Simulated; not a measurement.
LaN:
```
CELL_PARAMETERS angstrom
      0.00000     2.65254     2.65254
      2.65254     0.00000     2.65254
      2.65254     2.65254     0.00000
ATOMIC_POSITIONS crystal
  La 0.00000 0.00000 0.00000
  N  0.50000 0.50000 0.50000
```

The unnamed program at the r²SCAN level (PAW) gives a gap of 0.20 eV without spin–orbit coupling, maximum at X, minimum at X.

Problem. What happens when spin–orbit coupling is switched on?

Solution. The gap decreases by 0.09 eV, to 0.11 eV; maximum at X, minimum at X.

Problem. Give the electron effective mass with spin–orbit coupling.

Solution. 0.13, 0.13, 1.3 mₑ (principal values).

Problem. Give the hole effective mass with spin–orbit coupling.

Solution. 0.34, 0.51, 0.51 mₑ (principal values).

Space group Fm-3m (rock salt). The start of the workflow was typed in or built on a structure type; the Crystallography Open Database files this formula in space group No. 225, but the cells were not matched. Whether it is the stable phase at ambient conditions was not checked. The cell was relaxed with r²SCAN under the symmetry of its start; whether a distortion lowers the energy is not shown.

Potentials: the earlier of the program's two PAW sets.
